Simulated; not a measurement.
Input for the program (plane-wave DFT, PAW):

```yaml
crystal:
  lattice:
    - [3.2164454676, 0.0, -0.0121725727]
    - [0.0, 3.263316147, 0.0]
    - [-0.0277778396, 0.0, 7.4477542511]
  atoms:
    - { symbol: Mg, position: [0.5652196006, 0.5, 0.0419949498] }
    - { symbol: Zn, position: [0.443228988, 0.5, 0.5127684843] }
    - { symbol: Ag, position: [-0.0003944093, 0.0, 0.7061586702] }
    - { symbol: Ag, position: [-0.0080541793, 0.0, 0.2390778957] }
basis:
  ecutwfc: 420
kpoints:
  mp_grid: { grid: [12, 12, 6] }
hamiltonian:
  xc: pbesol
scf:
  occupations: { method: gaussian, width: 0.1 }
output:
  forces: true
  stress: true
  eigenvalues: true
```

Run as
```bash
dft run input.yaml --threads 1 --pin off --max-ram 1331MiB --backend cpu --events-out ev --progress --plain --runs-dir out
```

Level of theory: DFT PBEsol, scalar-relativistic, plane waves, PAW.

From the run's log, abridged:

```
Pseudopotentials: kind: paw
Pseudopotential: Mg, paw, valence charge 10, recommended cutoff 420 eV (normal)
Pseudopotential: Zn, paw, valence charge 12, recommended cutoff 420 eV (normal)
Pseudopotential: Ag, paw, valence charge 19, recommended cutoff 420 eV (normal)
Functional definition: PBEsol
Crystal: 4 atoms, lattice volume = 78.173 Å³
Basis set: ecut = 420 eV, 1553 PW (Γ), exchange–correlation on 48×48×100 points (8 copies of the dense FFT grid, shifted against one another)
Bands: 36, of which v1, the nominal top of the filled ones, is band 30 counted from 1 (29 counted from 0)
Symmetry: 2 space group operations
Space group: Pm (ITA 6), of the structure as read, at distance tolerance 4.3e-5 Å
k-points: 266 of 864 (time reversal used)
Initial density: superposition of atomic densities (neutral atoms: chi_scale 0, normalization atom), corrected by the library's trained network
Initial wavefunctions: pseudopotential atomic-orbital guess
Functional: x = pbesol(κ = 0.804, μ = 0.12345679), c = pbesol(β = 0.046)
SCF iter   1: F=—  HF=-20237.189575 eV  |F-HF|=—  |Δ(HF+E_count)|=         —  Δρ=6.81e-3  dr2=3.49e-2  ethr=1.77e-3  ⟨swp⟩=6.1  Hψ=35127  notcnv=0  defer=22
SCF iter   2: F=—  HF=-20237.182131 eV  |F-HF|=—  |Δ(HF+E_count)|=   7.44e-3  Δρ=1.74e-3  dr2=4.50e-3  ethr=5.81e-5  ⟨swp⟩=2.0  Hψ=15923  notcnv=0  defer=29
SCF iter   3: F=—  HF=-20237.181452 eV  |F-HF|=—  |Δ(HF+E_count)|=   6.79e-4  Δρ=1.09e-3  dr2=2.05e-3  ethr=7.50e-6  ⟨swp⟩=2.0  Hψ=10562  notcnv=0  defer=29
SCF iter   4: F=—  HF=-20237.181222 eV  |F-HF|=—  |Δ(HF+E_count)|=   2.30e-4  Δρ=6.40e-4  dr2=8.74e-4  ethr=3.41e-6  ⟨swp⟩=2.0  Hψ=10767  notcnv=0  defer=29
SCF iter   5: F=—  HF=-20237.181035 eV  |F-HF|=—  |Δ(HF+E_count)|=   1.87e-4  Δρ=2.42e-4  dr2=1.62e-4  ethr=1.46e-6  ⟨swp⟩=2.0  Hψ=12557  notcnv=0  defer=29
SCF iter   6: F=—  HF=-20237.181001 eV  |F-HF|=—  |Δ(HF+E_count)|=   3.48e-5  Δρ=9.72e-5  dr2=8.34e-6  ethr=2.70e-7  ⟨swp⟩=2.0  Hψ=10610  notcnv=0  defer=29
SCF iter   7: F=—  HF=-20237.180995 eV  |F-HF|=—  |Δ(HF+E_count)|=   5.94e-6  Δρ=2.44e-5  dr2=3.88e-7  ethr=1.39e-8  ⟨swp⟩=2.0  Hψ=14074  notcnv=0  defer=29
SCF iter   8: F=-20237.180995 eV  HF=-20237.180995 eV  |F-HF|=5.59e-8  |Δ(HF+E_count)|=   1.15e-7  Δρ=9.74e-6  dr2=7.37e-8  ethr=1.67e-10  ⟨swp⟩=8.2  Hψ=44228  notcnv=0
SCF 1 converged in 8 iterations: F = -20237.180995 eV  dr2 = 7.37e-8
SCF converged after 8 iterations
Free energy (F): -20237.180995 eV
Harris-Foulkes:  -20237.180995 eV  (|F-HF|=5.59e-8)
Internal energy: -20237.173637 eV  (E = F + TS)
E sigma→0 (E₀):  -20237.177316 eV
Entropy (-TS):   -0.007358 eV (-1.839 meV/atom)
Fermi energy:    10.951762 eV
--- Per-component energies (eV) ---
  E_band       = -971.945114
  E_kinetic    = 1257.656468
  E_local      = -8787.049635  (includes V_loc(G=0)·N_el)
  E_nonlocal   = 873.971538
  E_hartree    = 3741.139387
  E_xc         = -529.724352
  E_vxc        = -555.722098  (∫ρ·V_xc dr)
  E_paw        = -9739.594786  (= ΣΔE_a)
  E_vpaw       = -1243.072930  (= ΣTr[D̂ρ^β])
  E_aug_tail   = 0.000233  (compensation charges beyond the density's cutoff)
  E_ewald      = -7055.074185
  E_core_change = 1.501695  (= ΣΔE_core)
  E_smearing   = -0.007358  (= −TS)
--- Forces (eV/Å), atoms counted from 1 ---
  atom   1  Mg    -0.69937077     0.00000000    -1.14793431
  atom   2  Zn     0.35139757     0.00000000    -0.40602289
  atom   3  Ag    -0.28925609     0.00000000     0.31469380
  atom   4  Ag     0.63726190     0.00000000     1.23927890
--- Stress (GPa, compression-positive) ---
       -6.216386       0.000000       1.068750
        0.000000      -5.099205       0.000000
        1.068751       0.000000      -6.983635
  P = ⅓ Tr σ = -6.0997 GPa (-60.997 kbar)
--- Band table (eV; the first three rows and the last of 266) ---
  k-point 0: bands = ["-81.4744", "-81.1413", "-64.6243", "-44.9911", "-44.9639", "-44.9203", "-44.6520", "-44.6287", "-44.6047", "-31.5749", "-31.5557", "-31.5547", "3.0309", "3.5969", "3.7073", "3.8949", "3.9408", "4.0009", "4.9860", "5.3934", "5.7344", "5.9054", "6.2298", "6.3287", "6.5296", "6.5862", "6.7270", "6.7632", "7.0015", "7.7558", "14.1765", "16.7362", "16.8968", "17.3924", "19.1661", "19.8767"]
  k-point 1: bands = ["-81.4744", "-81.1413", "-64.6243", "-44.9911", "-44.9639", "-44.9203", "-44.6520", "-44.6287", "-44.6047", "-31.5749", "-31.5557", "-31.5547", "3.0838", "3.5971", "3.7119", "3.8949", "3.9407", "4.0010", "4.8528", "5.3927", "5.7367", "5.9053", "6.2353", "6.3132", "6.3535", "6.5870", "6.7195", "6.7567", "7.0015", "8.2532", "13.3309", "16.9807", "17.4206", "17.7274", "19.1452", "19.4636"]
  k-point 2: bands = ["-81.4744", "-81.1413", "-64.6243", "-44.9911", "-44.9639", "-44.9203", "-44.6520", "-44.6287", "-44.6047", "-31.5749", "-31.5557", "-31.5547", "3.2104", "3.5974", "3.7291", "3.8947", "3.9402", "4.0010", "4.5552", "5.3913", "5.7453", "5.9046", "6.1346", "6.2467", "6.3499", "6.5890", "6.7035", "6.7433", "7.0016", "9.2641", "11.9384", "17.1960", "17.6631", "18.8478", "18.9183", "19.2942"]
  k-point 265: bands = ["-81.4725", "-81.1394", "-64.6227", "-44.9996", "-44.9812", "-44.9298", "-44.6605", "-44.6459", "-44.6141", "-31.5774", "-31.5666", "-31.5653", "3.6049", "3.7276", "3.7318", "3.8980", "4.1779", "5.1201", "5.3576", "5.6205", "5.6351", "6.1250", "6.1370", "6.3983", "6.7714", "7.0293", "7.3610", "11.0808", "11.1727", "12.0292", "12.0397", "12.1638", "12.6074", "13.5177", "14.4388", "17.2892"]
```

Self-consistency was reached.

The PBEsol single point behind this (4 atoms in its input) took 24 s of wall time on one thread (processor not recorded). The program was a development build.
